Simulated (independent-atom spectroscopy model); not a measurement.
Calculated for a thin film: kinematic factor at the mean atomic weight, Rutherford cross section in the laboratory frame with L'Ecuyer screening, area = atoms × cross section. Energy loss, isotope splitting and nuclear resonances are left out, resolution is ideal, and atoms about as light as the ion give no peak. Conditions: 1 MeV ⁴He ions, scattering angle 150°.

Problem. Every element of the compound shows at least one peak. Which elements are present, and in what ratio?

```tsv
energy (keV)	relative intensity
717	35.2
762	100.0
```

In this model the signal per atom, relative to the largest, is 0.703 for the peak at 717, 1.00 for the peak at 762.

Solution. ScMn₂. Assignments: 717 Sc, 762 Mn. Intensity over signal per atom gives Sc 35.2/0.703 ≈ 50, Mn 100.0/1.00 ≈ 100, in the ratio 1 : 2.
